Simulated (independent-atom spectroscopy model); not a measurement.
Simulated without chemical shifts from Dirac-Slater cross sections, dipole angular factors and TPP-2M paths; analyser transmission is flat. The TPP-2M gap parameter is set to 0, which shortens the paths if the solid is an insulator. Listed are full shells bound by more than 14 eV, with kinetic energy above 150 eV and area above 1 % of the strongest (a doublet is listed only if both partners pass the cuts on binding and kinetic energy, and then whole if its stronger partner passes 1 %); Auger lines and the 2s levels of N, O and F are left out, and shallow levels are bands in real solids. Conditions: photon energy 1486.7 eV, 90° between source and analyser; density 4.194 g/cm³.

Question: Every element of the compound shows at least one peak. Which elements are present, and in what ratio?

```
binding energy (eV)  relative intensity
               42.2                21.7
               74.1                12.1
              532.0                87.3
              574.1               100.0
              583.8                51.3
              696.0                51.9
```

In this model the signal per atom, relative to the largest, is 1.00 for the peak at 574.1, 0.437 for the peak at 532.0.

Answer: CrO₂. Assignments: 42.2 Cr 3p, 74.1 Cr 3s, 532.0 O 1s, 574.1 Cr 2p3/2, 583.8 Cr 2p1/2, 696.0 Cr 2s. Intensity over signal per atom gives Cr 100.0/1.00 ≈ 100, O 87.3/0.437 ≈ 200, in the ratio 1 : 2.
